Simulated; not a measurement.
Question: HfB$_{2}$ in space group P6/mmm (No. 191; Hf on 1a, B on 2d) is relaxed with plane-wave PAW LDA. What lattice parameters of the conventional cell result?

Answer: a = 3.103 Å, c = 3.422 Å.

Question: Is it a metal or does it have a gap at this level?

Answer: No gap at this level.

The cell was relaxed with LDA under the symmetry of its start; of distortions, only those at the zone centre were tested. The run is not spin-polarised. Scalar-relativistic: spin–orbit coupling is off unless named, which matters more the heavier the elements.

Potentials: the later of the program's two PAW sets.
